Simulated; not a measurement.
BaF₂:
```
BaF2
1.0
    0.00000     3.09736     3.09736
    3.09736     0.00000     3.09736
    3.09736     3.09736     0.00000
Ba F
1 2
Direct
  0.00000   0.00000   0.00000
  0.25000   0.25000   0.25000
  0.75000   0.75000   0.75000
```

Relaxed with r²SCAN.

Give charges and volumes of the independent atoms from Bader basins, r²SCAN (plane waves, PAW).



| atom | Bader charge (e) | Bader volume (Å³) |
|---|---|---|
| Ba1 | +1.72 | 24.2 |
| F2 | -0.86 | 16.6 |

The basins of the three atoms add up to slightly less than the cell's 59.4 Å³.

Space group Fm-3m (fluorite). The cell was relaxed with r²SCAN under the symmetry of its start. Spin–orbit coupling is left out wherever it is not named.

Potentials: the later of the program's two PAW sets.
